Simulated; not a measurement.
MoSeS:
Space group P-3m1 (No. 164); a = b = 3.1897 Å, c = 12.5668 Å, α = β = 90.00°, γ = 120.00°

```json
[
 {"atom": "Mo", "site": "2c", "symmetry": "3m.", "x": "0.0000", "y": "0.0000", "z": "0.2651"},
 {"atom": "Se", "site": "2d", "symmetry": "3m.", "x": "0.3333", "y": "0.6667", "z": "0.1306"},
 {"atom": "S", "site": "2d", "symmetry": "3m.", "x": "0.3333", "y": "0.6667", "z": "0.3857"}
]
```

Relaxed at zero pressure with plane-wave PAW LDA.

The volume is lowered by 6 % and shape and atoms relax at that volume. What pressure results, and how do the axes share the change?

3.0 GPa; a -0.6 %, b -0.6 %, c -4.9 %; the energy rises by 9 meV/atom.

The gap sampled on the k-mesh is 0.54 eV before. And after?

0.19 eV.

Give the new structure.


Space group P-3m1 (No. 164); a = b = 3.172 Å, c = 11.948 Å, α = β = 90.00°, γ = 120.00°

```json
[
 {"atom": "Mo", "site": "2c", "symmetry": "3m.", "x": "0.0000", "y": "0.0000", "z": "0.2650"},
 {"atom": "Se", "site": "2d", "symmetry": "3m.", "x": "0.3333", "y": "0.6667", "z": "0.1237"},
 {"atom": "S", "site": "2d", "symmetry": "3m.", "x": "0.3333", "y": "0.6667", "z": "0.3918"}
]
```

The phase is kept; no other phase was compared at this pressure.

The workflow started from a Materials Project entry (that database holds measured and hypothetical structures alike); the Crystallography Open Database copy checked does not list it. Its standing as an ambient phase is unchecked. Symmetry was held in the LDA relaxation; of distortions, only those at the zone centre were tested. The run is not spin-polarised. A crystal of weakly bound layers computed without a dispersion correction: the cell and the soft elastic constants depend strongly on that. Scalar-relativistic: spin–orbit coupling is off unless named, which matters more the heavier the elements.

Potentials: the later of the program's two PAW sets.
